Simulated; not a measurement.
Input:

Input:
```yaml
crystal:
  lattice:
    - [-2.0831336564, 2.0831336564, 6.7410261331]
    - [2.0831336564, -2.0831336564, 6.7410261331]
    - [2.0831336564, 2.0831336564, -6.7410261331]
  atoms:
    - { symbol: Ba, position: [0.352363319, 0.352363319, 0.0] }
    - { symbol: Ba, position: [0.647636681, 0.647636681, 0.0] }
    - { symbol: Hf, position: [0.0, 0.0, 0.0] }
    - { symbol: O, position: [0.5, 0.0, 0.5] }
    - { symbol: O, position: [0.0, 0.5, 0.5] }
    - { symbol: O, position: [0.1560692569, 0.1560692569, 0.0] }
    - { symbol: O, position: [0.8439307431, 0.8439307431, 0.0] }
kpoints:
  mp_grid: { grid: [9, 9, 9] }
hamiltonian:
  xc: r2scan
  pseudopotentials: { kind: paw }
scf:
  occupations: { method: gaussian, width: 0.01 }
relax:
  f_tol: 0.01
  max_steps: 60
  cell: { stress_tol: 0.015 }
output: { eigenvalues: true }
```

Output (shortened):

```
basis.fft_grid_basis auto: the FFT boxes are laid along the combinations [[1, 0, 1], [0, 1, 1], [0, 0, 1]] of the cell's own vectors, 4.166, 4.166 and 7.357 Å …
Pseudopotential: Ba, paw, valence charge 10
Pseudopotential: Hf, paw, valence charge 26
Pseudopotential: O, paw, valence charge 6
Functional definition: r2SCAN
Crystal: 7 atoms, lattice volume = 117.009 Å³
Basis set: ecut = 500 eV, 2977 PW (Γ), FFT grids on a1+a3, a2+a3, a3, exchange–correlation on 128×128×216 points (64 copies of the dense FFT grid, shifted against one another)
Bands: 42, of which v1, the nominal top of the filled ones, is band 35 counted from 1 (34 counted from 0)
Symmetry: 16 space group operations
Space group: I4/mmm (ITA 139), of the structure as read, at distance tolerance 4.9e-5 Å
k-points: 75 of 729
SCF iter   1: F=—  HF=-29949.677193 eV  |F-HF|=—  |Δ(HF+E_count)|=         —  Δρ=9.53e-3  dr2=1.30e-1  dr2_τ=2.89e-1  ethr=1.77e-3  ⟨swp⟩=8.6  Hψ=13944  notcnv=0
preconditioner: auto → Resta (q_TF=auto, 2.504 Å⁻¹)
SCF iter   2: F=—  HF=-29949.869373 eV  |F-HF|=—  |Δ(HF+E_count)|=   1.92e-1  Δρ=4.64e-3  dr2=1.61e-2  dr2_τ=4.14e-3  ethr=1.86e-4  ⟨swp⟩=3.0  Hψ=7032  notcnv=0  defer=165
SCF iter   3: F=—  HF=-29949.867087 eV  |F-HF|=—  |Δ(HF+E_count)|=   2.29e-3  Δρ=2.46e-3  dr2=4.17e-3  dr2_τ=4.88e-4  ethr=2.30e-5  ⟨swp⟩=2.3  Hψ=4827  notcnv=0  defer=165
SCF iter   4: F=—  HF=-29949.866344 eV  |F-HF|=—  |Δ(HF+E_count)|=   7.43e-4  Δρ=5.84e-4  dr2=4.74e-4  dr2_τ=1.08e-4  ethr=5.96e-6  ⟨swp⟩=3.0  Hψ=5726  notcnv=0  defer=165
SCF iter   5: F=—  HF=-29949.866228 eV  |F-HF|=—  |Δ(HF+E_count)|=   1.16e-4  Δρ=2.50e-4  dr2=4.02e-5  dr2_τ=7.30e-6  ethr=6.77e-7  ⟨swp⟩=2.0  Hψ=5341  notcnv=0  defer=165
SCF iter   6: F=—  HF=-29949.866249 eV  |F-HF|=—  |Δ(HF+E_count)|=   2.06e-5  Δρ=1.11e-4  dr2=1.23e-5  dr2_τ=1.71e-6  ethr=5.74e-8  ⟨swp⟩=2.0  Hψ=5356  notcnv=0  defer=165
SCF iter   7: F=—  HF=-29949.866248 eV  |F-HF|=—  |Δ(HF+E_count)|=   8.88e-7  Δρ=2.76e-5  dr2=6.84e-7  dr2_τ=1.02e-7  ethr=1.76e-8  ⟨swp⟩=2.0  Hψ=5010  notcnv=0  defer=165
SCF iter   8: F=—  HF=-29949.866248 eV  |F-HF|=—  |Δ(HF+E_count)|=   2.91e-7  Δρ=1.19e-5  dr2=1.71e-7  dr2_τ=1.58e-8  ethr=1.43e-10  ⟨swp⟩=11.8  Hψ=17769  notcnv=0
SCF iter   9: F=-29949.866248 eV  HF=-29949.866248 eV  |F-HF|=1.66e-9  |Δ(HF+E_count)|=   2.10e-8  Δρ=1.81e-6  dr2=3.71e-9  dr2_τ=4.05e-10  ethr=1.43e-10  ⟨swp⟩=4.1  Hψ=10886  notcnv=0
SCF 1 converged in 9 iterations: F = -29949.866248 eV  dr2 = 3.71e-9
relax step   1: F+E_penalty+E_count = -29949.86624840 eV  Δ(F+E_penalty+E_count) = +0.000e0 eV  max|allowed force component| = 1.662e-4 eV/Å  Δτ_max = 0.0000 Å  P = +0.001 GPa  Ω = 117.009 Å³  (9 SCF iters, dr2 threshold 1.00e-7 eV, accepted)
Crystal: 7 atoms, lattice volume = 117.009 Å³
iter 1 solved again at ethr=4.34e-7 eV; its pass at ethr=3.10e-3 eV (dr2=3.04e-4 eV) is discarded
SCF iter   1: F=—  HF=-29949.866251 eV  |F-HF|=—  |Δ(HF+E_count)|=         —  Δρ=1.81e-6  dr2=3.48e-9  dr2_τ=2.74e-10  ethr=4.34e-7  ⟨swp⟩=3.4  Hψ=23200  notcnv=0
preconditioner: auto → Resta (q_TF=auto, 2.504 Å⁻¹)
SCF iter   2: F=—  HF=-29949.866248 eV  |F-HF|=—  |Δ(HF+E_count)|=   2.64e-6  Δρ=9.21e-7  dr2=1.11e-9  dr2_τ=1.83e-10  ethr=4.98e-12  ⟨swp⟩=3.9  Hψ=8990  notcnv=0
SCF iter   3: F=—  HF=-29949.866248 eV  |F-HF|=—  |Δ(HF+E_count)|=  3.20e-10  Δρ=5.44e-7  dr2=4.30e-10  dr2_τ=2.42e-11  ethr=1.59e-12  ⟨swp⟩=2.0  Hψ=5393  notcnv=0
SCF iter   4: F=—  HF=-29949.866248 eV  |F-HF|=—  |Δ(HF+E_count)|=  2.11e-10  Δρ=3.52e-7  dr2=1.19e-10  dr2_τ=2.24e-11  ethr=1.00e-12  ⟨swp⟩=2.0  Hψ=4698  notcnv=0
SCF iter   5: F=-29949.866248 eV  HF=-29949.866248 eV  |F-HF|=3.64e-12  |Δ(HF+E_count)|=  1.46e-11  Δρ=5.73e-8  dr2=3.09e-12  dr2_τ=6.32e-13  ethr=1.00e-12  ⟨swp⟩=5.0  Hψ=16472  notcnv=0
SCF 2 converged in 5 iterations: F = -29949.866248 eV  dr2 = 3.09e-12
relax step   2: F+E_penalty+E_count = -29949.86624840 eV  Δ(F+E_penalty+E_count) = -1.954e-9 eV  max|allowed force component| = 1.398e-4 eV/Å  Δτ_max = 0.0000 Å  P = +0.001 GPa  Ω = 117.009 Å³  stress off target by 4.09e-3 GPa  SCF on the basis re-selected at …
basis re-selected at this cell: Δ(F+E_penalty+E_count) = -1.954e-9 eV, ΔP =  0.000 GPa vs the last step
the relaxation is at rest under the 16 symmetry operations that the run kept from its start: a minimum is not shown …
SCF converged after 5 iterations
Stability not checked: this state was not tested for a lower state beside it, because too few of the mixer's solves of this state at the end of the SCF gave a …
Free energy (F): -29949.866248 eV
Harris-Foulkes:  -29949.866248 eV  (|F-HF|=3.64e-12)
Internal energy: -29949.866248 eV  (E = F + TS)
E sigma→0 (E₀):  -29949.866248 eV
Fermi energy:    11.836069 eV
--- Per-component energies (eV) ---
  E_band       = -151.122561
  E_kinetic    = 1468.315534
  E_local      = -10298.340083  (includes V_loc(G=0)·N_el)
  E_nonlocal   = -945.812680
  E_hartree    = 4691.822146
  E_xc         = -896.849463
  E_vxc        = -1018.986380  (∫ρ·V_xc dr)
  E_paw        = -18094.958885  (= ΣΔE_a)
  E_vpaw       = 1203.683864  (= ΣTr[D̂ρ^β])
  E_aug_tail   = 0.003992  (compensation charges beyond the density's cutoff)
  E_vtau       = 56.369022  (kinetic-family band-sum trace: ∫τ·v_τ [+ j·A + Jᵃ·Aᵃ] dr)
  E_ewald      = -5874.381400
  E_core_change = 0.334590  (= ΣΔE_core)
  E_smearing   =  0.000000  (= −TS)
  E_closure    = 0.000000  (closes the sum)
  Σ components = -29949.866248   (vs F -29949.866248, Δ=0.00e0)
  [band-id]    e_kinetic+e_local+e_nonlocal+2·e_hartree+e_vxc+e_vpaw+e_augmentation_tail+e_vtau = -151.122438   (vs E_band -151.122561, Δ=1.23e-4)
--- Forces (eV/Å), atoms counted from 1 ---
  atom   1  Ba     0.00000000     0.00000000     0.00013983
  atom   2  Ba     0.00000000     0.00000000    -0.00013983
  atom   3  Hf     0.00000000     0.00000000     0.00000000
  atom   4  O      0.00000000     0.00000000     0.00000000
  atom   5  O      0.00000000     0.00000000     0.00000000
  atom   6  O      0.00000000     0.00000000     0.00002303
  atom   7  O      0.00000000     0.00000000    -0.00002303
  max |Σ_I F_I| component: 1.73e-18 eV/Å
--- Stress (GPa, compression-positive) ---
       -0.000588       0.000000       0.000000
        0.000000      -0.000588       0.000000
        0.000000       0.000000       0.004090
  P = ⅓ Tr σ = 0.0010 GPa (0.010 kbar)
--- Band table (eV; the first three rows and the last of 75) ---
  k-point 0: bands = ["-51.5506", "-19.7075", "-19.7075", "-19.6490", "-16.1620", "-15.9743", "-8.0427", "-7.5619", "-6.5521", "-6.1628", "-0.9732", "-0.8978", "-0.8978", "-0.7181", "-0.7181", "-0.5487", "0.0849", "0.0849", "0.1329", "0.1384", "0.1475", …
  k-point 1: bands = ["-51.5504", "-19.7269", "-19.7254", "-19.6471", "-16.1389", "-15.9728", "-7.9273", "-7.4911", "-6.5860", "-6.1932", "-1.0270", "-0.9746", "-0.8271", "-0.7344", "-0.6457", "-0.5488", "0.0944", "0.0955", "0.1362", "0.1399", "0.1489", …
  k-point 2: bands = ["-51.5501", "-19.7735", "-19.7702", "-19.6427", "-16.0846", "-15.9687", "-7.6240", "-7.3083", "-6.6356", "-6.2350", "-1.1608", "-1.1222", "-0.7766", "-0.7710", "-0.6364", "-0.5527", "0.1222", "0.1253", "0.1433", "0.1441", "0.1563", …
  k-point 74: bands = ["-51.5505", "-19.7268", "-19.7070", "-19.6492", "-16.0909", "-16.0311", "-8.0170", "-7.5213", "-6.5674", "-6.1459", "-0.9972", "-0.9542", "-0.9523", "-0.6642", "-0.6308", "-0.5134", "0.0842", "0.0952", "0.1348", "0.1394", "0.1482", …
--- Relaxed structure (1 steps of the walk, 1 accepted, 1 SCFs on fresh bases) ---
  F+E_penalty+E_count = -29949.86624840 eV   max|allowed force component| = 1.398e-4 eV/Å   (the final SCF, on the basis selected at the relaxed cell)
  cell:  # Å, volume = 117.0093 Å³
    - [-2.0831336564, 2.0831336564, 6.7410261331]
    - [2.0831336564, -2.0831336564, 6.7410261331]
    - [2.0831336564, 2.0831336564, -6.7410261331]
  atoms:
    - { symbol: Ba, position: [0.35236331899999995, 0.35236331899999995, 0.0] }
    - { symbol: Ba, position: [0.6476366809999999, 0.6476366809999999, 0.0] }
    - { symbol: Hf, position: [0.0, 0.0, 0.0] }
    - { symbol: O, position: [0.5, 0.0, 0.5] }
    - { symbol: O, position: [0.0, 0.5, 0.5] }
    - { symbol: O, position: [0.15606925689999998, 0.15606925689999998, 0.0] }
    - { symbol: O, position: [0.8439307430999999, 0.8439307430999999, 0.0] }
```

Cost: very roughly 60 core-seconds on shared cores.

The first step of the workflow began from a Materials Project structure, measured or hypothetical; the Crystallography Open Database copy checked does not list it. Whether it is the stable phase at ambient conditions was not checked. Symmetry was held in the r²SCAN relaxation; whether a distortion lowers the energy is not shown. The run is not spin-polarised. Spin–orbit coupling is left out wherever it is not named.

Potentials: the later of the program's two PAW sets.

The program is a plane-wave DFT code.
